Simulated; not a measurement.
Method: r2SCAN, no spin polarisation; PAW, plane waves to 500 eV, 5×5×5 (shifted by 0.5, 0.5, 0 steps) mesh, cold occupations (width 0.1283 eV), atoms fixed.

Computed maps in the lattice plane spanned by b (left to right, 4.25 Å, 13 points from zero) and c (bottom to top, 4.24 Å, 13 points from zero), 61° apart, at height 0.604 along a. The fields are smooth PAW ones with compensation charges, not the true ones near nuclei.

Valence density. Digits on a logarithmic scale: 0 up to 0.03 e/Å³, each further digit a factor of 1.6, 9 from 1.3 e/Å³ up:
```
5555545556665
5555544556666
5555555556666
5345555445666
5435555532566
5545566653455
5555566665555
5555556665555
5555555665555
5555555555555
5555555424555
5555545543555
5555545555555
```

ELF. Ten even steps from '0' (0.00) to '9' (0.81):
```
6555444677777
5455544478997
2015653127997
1002774000697
3000687200167
5101699710036
6533799972135
5555789997655
5445677667765
4444553102565
5444443000155
5444444100045
5544445431256
```

Task: The cell is Be5Au. Which atoms lie within 0.2 Å of this plane, and where (fractions of b and c)?

Result: Be at (0.67, 0.61), Be at (0.64, 0.12), Be at (0.11, 0.64). The whole cell:
```yaml
crystal:
  lattice:
    - [0.00938, 3.08484, 3.05687]
    - [2.95543, 0.01169, 3.05456]
    - [2.93551, 3.06260, 0.03162]
  atoms:
    - { symbol: Be, position: [0.60441, 0.66716, 0.60730] }
    - { symbol: Be, position: [0.14247, 0.60285, 0.62307] }
    - { symbol: Be, position: [0.62138, 0.64062, 0.12126] }
    - { symbol: Be, position: [0.63233, 0.11176, 0.63628] }
    - { symbol: Au, position: [0.00733, 0.98645, 0.00440] }
    - { symbol: Be, position: [0.22836, 0.25642, 0.24463] }
```

Origin: a known structure type with other elements, at an estimated volume, so it need not be a known compound. Caveats: the k mesh is coarse if the cell is a metal.

The run behind this (6 atoms in its input) took 2.6 min (wall time) on one thread (processor not recorded). The program was a development build.
